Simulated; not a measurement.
The end point of a relaxation of Zr. Space group P6₃/mmc (No. 194), AFLOW prototype A_hP4_194_ac (A3', as in La). Calculation: PBE (plane waves to 420 eV, PAW, scalar-relativistic).

```cif
data_Zr4
_chemical_formula_sum 'Zr4'
_space_group_name_H-M_alt 'P 1'
_space_group_IT_number 1
_cell_length_a 3.22229
_cell_length_b 3.22229
_cell_length_c 10.41530
_cell_angle_alpha 90.000
_cell_angle_beta 90.000
_cell_angle_gamma 120.000
loop_
_space_group_symop_operation_xyz
  'x, y, z'
loop_
_atom_site_label
_atom_site_type_symbol
_atom_site_fract_x
_atom_site_fract_y
_atom_site_fract_z
_atom_site_occupancy
Zr1 Zr 0.00000 0.00000 0.00000 1
Zr2 Zr 0.00000 0.00000 0.50000 1
Zr3 Zr 0.33333 0.66667 0.25000 1
Zr4 Zr 0.66667 0.33333 0.75000 1
```

Volume per atom: 23.41 Å³
Band gap: no gap (metallic)
Density of states at the Fermi level: about 1.7 states/eV/atom (0.05 eV Fermi–Dirac broadening, 17×17×5 k-mesh)
Shortest distances: Zr–Zr 3.20 Å
k-mesh: 17×17×5

No spin polarisation in the result.

The run could not lose the symmetry of its start, so the end can be a saddle point.

All atoms sit on sites fixed by symmetry, so only the cell could relax.

The relaxed structure here is a generated cell of Zr: the first start was made by placing the elements on the sites of a structure type, and the end was not matched to a known phase here, so it may be hypothetical. A known form of Zr has the same space group but another cell.
